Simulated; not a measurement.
Consider the following.

CdTe (rock salt, space group No. 225), a = b = c = 5.9973 Å, α = β = γ = 90.00°; the cell used has 2 atoms.

This is the PBEsol-relaxed structure.

**Question.** All from plane-wave PAW PBEsol, unless another level is named. Predict the Debye temperature from the elastic constants.

**Answer.** 195 K.

**Question.** Give the highest zone-centre frequency.

**Answer.** 86 cm⁻¹.

Space group Fm-3m (rock salt). This is a known high-pressure phase of the composition, computed here at zero pressure and temperature. The PBEsol relaxation kept the symmetry of its start; of distortions, only those at the zone centre were tested. As this level gives no gap, shear constants depend on the k-mesh and smearing (Fermi–Dirac, 0.1 eV here). As this level gives no gap, phonon frequencies hold no LO–TO term and depend on the k-mesh and smearing (Fermi–Dirac, 0.1 eV here). Scalar-relativistic: spin–orbit coupling is off unless named, which matters more the heavier the elements.

Potentials: the later of the program's two PAW sets.
